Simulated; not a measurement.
RbF:
```yaml
crystal:
  lattice:
    - [0.00000, 2.87168, 2.87168]
    - [2.87168, 0.00000, 2.87168]
    - [2.87168, 2.87168, 0.00000]
  atoms:
    - { symbol: Rb, position: [0.00000, 0.00000, 0.00000] }
    - { symbol: F, position: [0.50000, 0.50000, 0.50000] }
```

Relaxed with PBE.

Give the Bader charges and basin volumes of the independent atoms, DFT-PBE with PAW potentials.



| atom | Bader charge (e) | Bader volume (Å³) |
|---|---|---|
| Rb1 | +0.87 | 27.5 |
| F2 | -0.87 | 19.5 |

Space group Fm-3m (rock salt). Symmetry was held in the PBE relaxation.

Potentials: the later of the program's two PAW sets.
